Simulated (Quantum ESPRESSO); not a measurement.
```
CELL_PARAMETERS angstrom
      1.46698     0.84696     4.36669
     -1.46698     0.84696     4.36669
      0.00000    -1.69393     4.36669
ATOMIC_POSITIONS crystal
  Li 0.00000 0.00000 0.00000
  H  0.50000 0.50000 0.50000
  F  0.41331 0.41331 0.41331
  F  0.58669 0.58669 0.58669
```
The geometry is a computed Materials Project entry, not a measured one. It is LiHF2 in R-3m; whether this form has been observed was not checked. Stability against distortions was not tested.

A lattice sum over point charges, one formal value an element (Li +1, H +1, F -1), with no Sternheimer factor, costs far less than a self-consistent run. Taken along the main axis of each site's self-consistent tensor, it gives:

| site | V along that axis, point charges (a.u.) |
|---|---|
| H (atom 2) | -0.388 |
| F (atoms 3, 4) | 0.174 |

How do the values of PBE PAW (JTH datasets; density from pw.x of a modified build of Quantum ESPRESSO, gradients reconstructed from it by a script) compare?


```
site  Vzz, PAW (a.u.)  PAW over point charges
----  ---------------  ----------------------
H               0.093                    -0.2
F               1.083                     6.2
```
Along that axis the sign differs on H.  Cores are frozen. Against all-electron runs on small test molecules, this scheme's |Vzz| missed by −3 to +1 % on H, −6 to +4 % (−29 % in KF) on F.
